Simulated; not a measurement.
A starting guess for Ru:

```
CELL_PARAMETERS angstrom
      2.70000     0.00000     0.00000
     -1.35000     2.33827     0.00000
      0.00000     0.00000     4.27680
ATOMIC_POSITIONS crystal
  Ru 0.33333 0.66667 0.75000
  Ru 0.66667 0.33333 0.25000
```

Task: What pressure does r²SCAN+D4 in a plane-wave PAW code find here?

Result: -2.0 GPa.

Task: Cell and atoms are relaxed under the start's symmetry. What changes?

Result: The volume shrinks by 0.6 % and the energy changes by -1 meV/atom; space group P6_3/mmc. Structure at the end of this first relaxation, on a 14×14×8 k-mesh:
```
CELL_PARAMETERS angstrom
      2.69987     0.00000     0.00000
     -1.34994     2.33816     0.00000
      0.00000     0.00000     4.25342
ATOMIC_POSITIONS crystal
  Ru 0.33333 0.66667 0.75000
  Ru 0.66667 0.33333 0.25000
```

The cell was relaxed with r²SCAN+D4 under the symmetry of its start. No spin polarisation was allowed. The pairwise dispersion correction was not fitted to metals.

Potentials: the later of the program's two PAW sets.
